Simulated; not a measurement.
Input file for the program:

Input:
```yaml
crystal:
  lattice:
    - [2.2899999244, 0.0, 0.0]
    - [-1.1449999622, 1.9831981092, 0.0]
    - [0.0, 0.0, 3.58843]
  atoms:
    - { symbol: Be, position: [0.3333333333, 0.6666666667, 0.75] }
    - { symbol: Be, position: [0.6666666667, 0.3333333333, 0.25] }
kpoints:
  mp_grid: { grid: [16, 16, 9] }
basis: { xc_grid: 2 }
hamiltonian:
  xc: pbesol
  pseudopotentials: { paw: { folder: ./paw }, kind: paw }
scf:
  occupations: { method: gaussian, width: 0.1 }
relax:
  f_tol: 0.02
  max_steps: 150
  cell: {}
output: { eigenvalues: true }
```

Output (shortened):

```
Pseudopotential: Be, paw, valence charge 2
Functional definition: PBEsol
Crystal: 2 atoms, lattice volume = 16.297 Å³
Basis set: ecut = 420 eV, 311 PW (Γ), exchange–correlation on 32×32×48 points (8 copies of the dense FFT grid, shifted against one another)
Bands: 6, of which v1, the nominal top of the filled ones, is band 2 counted from 1 (1 counted from 0)
Symmetry: 24 space group operations
Space group: P63/mmc (ITA 194), of the structure as read, at distance tolerance 2.5e-5 Å
k-points: 150 of 2304
SCF iter   1: F=—  HF=-180.713383 eV  |F-HF|=—  |Δ(HF+E_count)|=         —  Δρ=1.39e-2  dr2=2.33e-2  ethr=3.10e-3  ⟨swp⟩=4.7  Hψ=7453  notcnv=0
preconditioner: auto → none
SCF iter   2: F=—  HF=-180.700292 eV  |F-HF|=—  |Δ(HF+E_count)|=   1.31e-2  Δρ=8.45e-3  dr2=8.88e-3  ethr=5.83e-4  ⟨swp⟩=1.0  Hψ=2100  notcnv=0
SCF iter   3: F=—  HF=-180.696313 eV  |F-HF|=—  |Δ(HF+E_count)|=   3.98e-3  Δρ=4.33e-4  dr2=2.64e-5  ethr=2.22e-4  ⟨swp⟩=1.0  Hψ=898  notcnv=0
SCF iter   4: F=—  HF=-180.696345 eV  |F-HF|=—  |Δ(HF+E_count)|=   3.17e-5  Δρ=2.87e-5  dr2=8.97e-8  ethr=2.50e-9  ⟨swp⟩=3.4  Hψ=3508  notcnv=0
SCF iter   5: F=-180.696345 eV  HF=-180.696345 eV  |F-HF|=1.47e-9  |Δ(HF+E_count)|=   3.67e-8  Δρ=5.44e-6  dr2=3.19e-9  ethr=2.24e-9  ⟨swp⟩=2.0  Hψ=2547  notcnv=0
SCF 1 converged in 5 iterations: F = -180.696345 eV  dr2 = 3.19e-9
relax step   1: F+E_penalty+E_count = -180.69634495 eV  Δ(F+E_penalty+E_count) = +0.000e0 eV  max|allowed force component| = 2.683e-16 eV/Å  Δτ_max = 0.0000 Å  P = -4.528 GPa  Ω = 16.297 Å³  (5 SCF iters, dr2 threshold 1.00e-7 eV, accepted)
Crystal: 2 atoms, lattice volume = 15.928 Å³
iter 1 solved again at ethr=6.20e-7 eV; its pass at ethr=3.10e-3 eV (dr2=2.48e-5 eV) is discarded
SCF iter   1: F=—  HF=-180.703877 eV  |F-HF|=—  |Δ(HF+E_count)|=         —  Δρ=5.68e-4  dr2=2.46e-5  ethr=6.20e-7  ⟨swp⟩=2.3  Hψ=8895  notcnv=0
preconditioner: auto → none
SCF iter   2: F=—  HF=-180.703920 eV  |F-HF|=—  |Δ(HF+E_count)|=   4.27e-5  Δρ=2.76e-4  dr2=5.40e-6  ethr=6.15e-7  ⟨swp⟩=1.0  Hψ=900  notcnv=0
SCF iter   3: F=-180.703922 eV  HF=-180.703922 eV  |F-HF|=2.48e-9  |Δ(HF+E_count)|=   1.98e-6  Δρ=6.67e-6  dr2=2.26e-9  ethr=5.00e-9  ⟨swp⟩=3.0  Hψ=2853  notcnv=0
SCF 2 converged in 3 iterations: F = -180.703922 eV  dr2 = 2.26e-9
relax step   2: F+E_penalty+E_count = -180.70392204 eV  Δ(F+E_penalty+E_count) = -7.577e-3 eV  max|allowed force component| = 1.480e-16 eV/Å  Δτ_max = 0.0000 Å  P = -1.956 GPa  Ω = 15.928 Å³  energy of the carried Pulay correction = +4.383e-5 eV  (3 SCF …
Crystal: 2 atoms, lattice volume = 15.660 Å³
iter 1 solved again at ethr=4.37e-7 eV; its pass at ethr=3.10e-3 eV (dr2=1.75e-5 eV) is discarded
SCF iter   1: F=—  HF=-180.705486 eV  |F-HF|=—  |Δ(HF+E_count)|=         —  Δρ=4.57e-4  dr2=1.73e-5  ethr=4.37e-7  ⟨swp⟩=2.2  Hψ=8529  notcnv=0
preconditioner: auto → none
SCF iter   2: F=—  HF=-180.705520 eV  |F-HF|=—  |Δ(HF+E_count)|=   3.39e-5  Δρ=2.19e-4  dr2=3.71e-6  ethr=4.34e-7  ⟨swp⟩=1.0  Hψ=900  notcnv=0
SCF iter   3: F=-180.705521 eV  HF=-180.705521 eV  |F-HF|=1.97e-9  |Δ(HF+E_count)|=   1.02e-6  Δρ=5.92e-6  dr2=1.77e-9  ethr=5.00e-9  ⟨swp⟩=3.0  Hψ=2874  notcnv=0
SCF 3 converged in 3 iterations: F = -180.705521 eV  dr2 = 1.77e-9
relax step   3: F+E_penalty+E_count = -180.70552141 eV  Δ(F+E_penalty+E_count) = -1.599e-3 eV  max|allowed force component| = 7.401e-16 eV/Å  Δτ_max = 0.0000 Å  P = +0.112 GPa  Ω = 15.660 Å³  energy of the carried Pulay correction = +7.649e-5 eV  (3 SCF …
Crystal: 2 atoms, lattice volume = 15.672 Å³
iter 1 solved again at ethr=1.90e-8 eV; its pass at ethr=3.10e-3 eV (dr2=7.62e-7 eV) is discarded
SCF iter   1: F=—  HF=-180.705496 eV  |F-HF|=—  |Δ(HF+E_count)|=         —  Δρ=8.12e-5  dr2=7.57e-7  ethr=1.90e-8  ⟨swp⟩=2.4  Hψ=8579  notcnv=0
preconditioner: auto → none
SCF iter   2: F=-180.705528 eV  HF=-180.705528 eV  |F-HF|=3.00e-8  |Δ(HF+E_count)|=   3.29e-5  Δρ=3.58e-5  dr2=1.47e-7  ethr=4.98e-9  ⟨swp⟩=2.8  Hψ=2727  notcnv=0
SCF 4 converged in 2 iterations: F = -180.705528 eV  dr2 = 1.47e-7
relax step   4: F+E_penalty+E_count = -180.70552838 eV  Δ(F+E_penalty+E_count) = -6.972e-6 eV  max|allowed force component| = 2.776e-16 eV/Å  Δτ_max = 0.0000 Å  P = -0.001 GPa  Ω = 15.672 Å³  energy of the carried Pulay correction = +7.489e-5 eV  (2 SCF …
Crystal: 2 atoms, lattice volume = 15.673 Å³
iter 1 solved again at ethr=7.34e-10 eV; its pass at ethr=3.10e-3 eV (dr2=2.93e-8 eV) is discarded
SCF iter   1: F=—  HF=-180.705497 eV  |F-HF|=—  |Δ(HF+E_count)|=         —  Δρ=1.66e-5  dr2=2.99e-8  ethr=7.34e-10  ⟨swp⟩=2.1  Hψ=8603  notcnv=0
preconditioner: auto → none
SCF iter   2: F=-180.705530 eV  HF=-180.705530 eV  |F-HF|=6.93e-10  |Δ(HF+E_count)|=   3.28e-5  Δρ=6.18e-6  dr2=4.23e-9  ethr=4.31e-10  ⟨swp⟩=2.0  Hψ=2853  notcnv=0
SCF 5 converged in 2 iterations: F = -180.705530 eV  dr2 = 4.23e-9
relax step   5: F+E_penalty+E_count = -180.70552972 eV  Δ(F+E_penalty+E_count) = -1.341e-6 eV  max|allowed force component| = 2.220e-16 eV/Å  Δτ_max = 0.0000 Å  P = +0.000 GPa  Ω = 15.673 Å³  energy of the carried Pulay correction = +7.486e-5 eV  (2 SCF …
Crystal: 2 atoms, lattice volume = 15.673 Å³
iter 1 solved again at ethr=1.05e-9 eV; its pass at ethr=3.10e-3 eV (dr2=4.21e-8 eV) is discarded
SCF iter   1: F=—  HF=-180.705437 eV  |F-HF|=—  |Δ(HF+E_count)|=         —  Δρ=1.95e-5  dr2=1.12e-8  ethr=1.05e-9  ⟨swp⟩=3.0  Hψ=10448  notcnv=0
preconditioner: auto → none
SCF iter   2: F=—  HF=-180.705470 eV  |F-HF|=—  |Δ(HF+E_count)|=   3.29e-5  Δρ=9.50e-6  dr2=1.80e-9  ethr=2.79e-10  ⟨swp⟩=2.0  Hψ=1202  notcnv=0
SCF iter   3: F=—  HF=-180.705470 eV  |F-HF|=—  |Δ(HF+E_count)|=   3.19e-9  Δρ=1.58e-6  dr2=5.39e-11  ethr=4.49e-11  ⟨swp⟩=2.0  Hψ=1200  notcnv=0
SCF iter   4: F=-180.705470 eV  HF=-180.705470 eV  |F-HF|=6.54e-13  |Δ(HF+E_count)|=  9.28e-11  Δρ=2.01e-7  dr2=2.66e-12  ethr=1.00e-12  ⟨swp⟩=4.0  Hψ=2261  notcnv=0
SCF 6 converged in 4 iterations: F = -180.705470 eV  dr2 = 2.66e-12
relax step   6: F+E_penalty+E_count = -180.70546989 eV  Δ(F+E_penalty+E_count) = +5.983e-5 eV  max|allowed force component| = 2.868e-16 eV/Å  Δτ_max = 0.0000 Å  P = -0.008 GPa  Ω = 15.673 Å³  stress off target by 1.12e-2 GPa  SCF on the basis re-selected at …
basis re-selected at this cell: Δ(F+E_penalty+E_count) = +5.983e-5 eV, ΔP = -0.008 GPa vs the last step
the relaxation is at rest under the 24 symmetry operations that the run kept from its start: a minimum is not shown …
SCF converged after 4 iterations
Stability not checked: this state was not tested for a lower state beside it, because too few of the mixer's solves of this state at the end of the SCF gave a …
Free energy (F): -180.705470 eV
Harris-Foulkes:  -180.705470 eV  (|F-HF|=6.54e-13)
Internal energy: -180.704784 eV  (E = F + TS)
E sigma→0 (E₀):  -180.705127 eV
Entropy (-TS):   -0.000686 eV (-0.343 meV/atom)
Fermi energy:    8.146252 eV
--- Per-component energies (eV) ---
  E_band       = 12.381295
  E_kinetic    = 42.964706
  E_local      = 6.422580  (includes V_loc(G=0)·N_el)
  E_nonlocal   = 7.565011
  E_hartree    = 0.078280
  E_xc         = -40.717173
  E_vxc        = -41.734483  (∫ρ·V_xc dr)
  E_paw        = -113.302816  (= ΣΔE_a)
  E_vpaw       = -2.993078  (= ΣTr[D̂ρ^β])
  E_aug_tail   = -0.000001  (compensation charges beyond the density's cutoff)
  E_ewald      = -83.734434
  E_core_change = 0.019063  (= ΣΔE_core)
  E_smearing   = -0.000686  (= −TS)
  E_closure    =  0.000000  (closes the sum)
  Σ components = -180.705470   (vs F -180.705470, Δ=0.00e0)
  [band-id]    e_kinetic+e_local+e_nonlocal+2·e_hartree+e_vxc+e_vpaw+e_augmentation_tail = 12.381294   (vs E_band 12.381295, Δ=-2.06e-7)
--- Forces (eV/Å), atoms counted from 1 ---
  atom   1  Be     0.00000000     0.00000000     0.00000000
  atom   2  Be     0.00000000     0.00000000     0.00000000
  max |Σ_I F_I| component: 1.11e-16 eV/Å
--- Stress (GPa, compression-positive) ---
       -0.005693       0.000000       0.000000
        0.000000      -0.005693       0.000000
        0.000000       0.000000      -0.011232
  P = ⅓ Tr σ = -0.0075 GPa (-0.075 kbar)
--- Band table (eV; the first three rows and the last of 150) ---
  k-point 0: bands = ["-3.2009", "3.7147", "9.3667", "24.2415", "24.2415", "27.1195"]
  k-point 1: bands = ["-3.0937", "3.1122", "10.2211", "24.3402", "24.3402", "27.0855"]
  k-point 2: bands = ["-2.7717", "1.8893", "12.1948", "24.6275", "24.6275", "26.3735"]
  k-point 149: bands = ["6.4534", "6.8379", "8.4357", "9.4372", "14.5504", "14.7694"]
--- Relaxed structure (5 steps of the walk, 5 accepted, 1 SCFs on fresh bases) ---
  F+E_penalty+E_count = -180.70546989 eV   max|allowed force component| = 2.868e-16 eV/Å   (the final SCF, on the basis selected at the relaxed cell)
  cell:  # Å, volume = 15.6726 Å³
    - [2.258188460166198, 0.0, 0.0]
    - [-1.129094230083099, 1.9556485730367912, 0.0]
    - [0.0, 0.0, 3.5488685142188325]
  atoms:
    - { symbol: Be, position: [0.33333333333333326, 0.6666666666666665, 0.7500000000000001] }
    - { symbol: Be, position: [0.6666666666666666, 0.33333333333333326, 0.25] }
```

Cost: roughly 7 core-seconds on shared cores.

Space group P6_3/mmc (hcp (Mg type)). Symmetry was held in the PBEsol relaxation.

Potentials: the earlier of the program's two PAW sets. The files were generated under PBE; for other functionals the program regenerates the frozen cores, and for LDA and PBEsol the local potential too.

The program is a plane-wave DFT code.
